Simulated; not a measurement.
MoS2:
```
CELL_PARAMETERS angstrom
      3.19451     0.00000     0.00000
     -1.59726     2.76653     0.00000
      0.00000     0.00000     6.92320
ATOMIC_POSITIONS crystal
  Mo 0.00000 0.00000 0.00000
  S  0.33333 0.66667 0.22862
  S  0.66667 0.33333 0.77138
```

Relaxed with PBE. Special points in fractions of this cell's reciprocal vectors: Γ (0.000, 0.000, 0.000); M (0.500, 0.000, 0.000); K (0.333, 0.333, 0.000); A (0.000, 0.000, 0.500); L (0.500, 0.000, 0.500); H (0.333, 0.333, 0.500).

Question: List the band energies nearest the Fermi level at these points for the unnamed program at the PBE level (PAW).

Answer: In eV from the Fermi level; about four levels below and three above (degenerate sets whole), none deeper than 8.9 eV; points with the same levels are listed once.

```
k                          below           above
-  -----------------------------  --------------
Γ        -0.95 -0.95 -0.26 -0.26  3.12 3.12 5.65
M        -4.04 -3.03 -2.01 -1.65  1.01 1.71 3.38
K        -5.41 -3.90 -3.90 -3.66  0.56 0.56 0.74
A  -0.95 -0.95 -0.58 -0.27 -0.27  3.17 3.17 5.84
L        -4.06 -2.68 -2.19 -1.60  1.01 1.73 3.27
H        -5.35 -3.89 -3.89 -3.79  0.34 0.34 0.75
```

Space group P-3m1 (CdI2 type). A made-up cell: these elements were put on the sites of a structure type; the Crystallography Open Database copy checked does not list it. It is not the phase usual at ambient conditions (space group No. 160, 194). The cell was relaxed with PBE under the symmetry of its start; whether a distortion lowers the energy is not shown. The run is not spin-polarised. A crystal of weakly bound layers computed without a dispersion correction: the cell and the soft elastic constants depend strongly on that. Scalar-relativistic: spin–orbit coupling is off unless named, which matters more the heavier the elements.

Potentials: the later of the program's two PAW sets.
